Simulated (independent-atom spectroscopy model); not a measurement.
## X-ray reflectivity of MoSe₂ / Si

Model calculation of the specular X-ray reflectivity by Parratt recursion with Névot-Croce roughness and Henke factors; no beam divergence or background; θ is the grazing angle of incidence, not 2θ. Photon energy 8047.8 eV; layers from the top.

```
layer  density (g/cm³)  thickness (nm)  roughness of its top (nm)
MoSe₂             6.74            2.76                       0.73
   Si             2.33       substrate                       0.82
```

(θ (°), log₁₀ R): (0.100, -0.02), (0.150, -0.03), (0.200, -0.05), (0.250, -0.52), (0.300, -0.84), (0.350, -1.07), (0.400, -1.25), (0.450, -1.42), (0.500, -1.58), (0.550, -1.73), (0.600, -1.87), (0.650, -2.02), (0.700, -2.16), (0.750, -2.31), (0.800, -2.45), (0.850, -2.60), (0.900, -2.76), (0.950, -2.91), (1.000, -3.08), (1.050, -3.25), (1.100, -3.42), (1.150, -3.61), (1.200, -3.80), (1.250, -4.00), (1.300, -4.20), (1.350, -4.42), (1.400, -4.64), (1.450, -4.87), (1.500, -5.09), (1.550, -5.29), (1.600, -5.47), (1.650, -5.60), (1.700, -5.69), (1.750, -5.75), (1.800, -5.81), (1.850, -5.86), (1.900, -5.92), (1.950, -5.99), (2.000, -6.06), (2.050, -6.15), (2.100, -6.25), (2.150, -6.35), (2.200, -6.47), (2.250, -6.59), (2.300, -6.73), (2.350, -6.87), (2.400, -7.01), (2.450, -7.17), (2.500, -7.33), (2.550, -7.50)

The reflectivity stays below one half from 0.25° on. Away from its ends the grid shows no minima deeper than 0.02 in log₁₀ R, and log₁₀ R is -7.5 at 2.55°.
